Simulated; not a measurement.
ZnSiP2 (chalcopyrite, I-42d) at seven volumes, LDA in a plane-wave PAW code, shape and atoms relaxed at each. One row is withheld.

```
V (Å³/atom)  P (GPa)  gap on the k-mesh (eV)
-----------  -------  ----------------------
16.623         11.37                    0.88
17.171          6.95                    0.97
17.719          3.19                    1.04
18.267          0.00                    1.11
18.815             ?                       ?
19.363         -5.01                    1.24
19.911         -6.96                    1.29
```

Question: Fit the shown pressures and predict the withheld one.

Answer: P = (3/2)B₀(x^(7/2) − x^(5/2))[1 + (3/4)(B′ − 4)(x − 1)] with x = (V₀/V)^(2/3). Least squares on the six rows gives V₀ = 18.268 Å³/atom, B₀ = 97.8 GPa, B′ = 4.43. At V = 18.815, x = 0.9805 and P = -2.70 GPa. The run itself gave -2.71 GPa.

Question: Do the same for the gap.

Answer: A parabola in y = ln(V/V₀) gives E_g = 1.11 + (2.3)y + (-2)y² eV; at y = 0.0295 that is 1.18 eV. The run gave 1.18 eV.

The cell was relaxed with LDA under the symmetry of its start.

Potentials: the later of the program's two PAW sets.
